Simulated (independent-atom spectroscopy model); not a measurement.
Calculated thin-foil intensities (RBEB ionisation, xraylib yields and rates) for an ideal detector. Only a fixed set of main lines is modelled (Kα, Kβ; from Sc Lℓ, Lη, Lα, Lβ1-4,6,15, Lγ1-3; from Gd Mα and Mβ, which are rough), and Siegbahn partners within 80 eV are merged at their weighted mean. Lines under 0.5 % are left out. Conditions: 60 keV beam, spectrum up to 40 keV.

Question: Every element of the compound shows at least one peak. Which elements are present, and in what ratio?

```tsv
energy (keV)	relative intensity
0.392	15.9
0.395	10.0
0.401	3.5
0.452	24.3
0.458	9.0
0.525	100.0
0.529	3.3
1.582	1.4
1.649	0.50
1.806	34.1
1.872	14.6
1.943	2.0
4.509	90.1
4.932	11.7
14.142	12.4
15.832	2.0
```

In this model the signal per atom, relative to the largest, is 0.467 for the peak at 0.392, 0.881 for the peak at 4.509, 0.534 for the peak at 0.525, 1.00 for the peak at 1.806.

Answer: Sr₂Ti₆N₂O₁₁. Assignments: 0.392 N Kα1,2, 0.395 Ti Lℓ, 0.401 Ti Lη, 0.452 Ti Lα1,2, 0.458 Ti Lβ1, 0.525 O Kα1,2, 0.529 Ti Lβ3,4, 1.582 Sr Lℓ, 1.649 Sr Lη, 1.806 Sr Lα1,2, 1.872 Sr Lβ1, 1.943 Sr Lβ3,4, 4.509 Ti Kα1,2, 4.932 Ti Kβ1,3, 14.142 Sr Kα1,2, 15.832 Sr Kβ1,3. Intensity over signal per atom gives N 15.9/0.467 ≈ 34, Ti 90.1/0.881 ≈ 100, O 100.0/0.534 ≈ 190, Sr 34.1/1.00 ≈ 34, in the ratio 2 : 6 : 11 : 2.
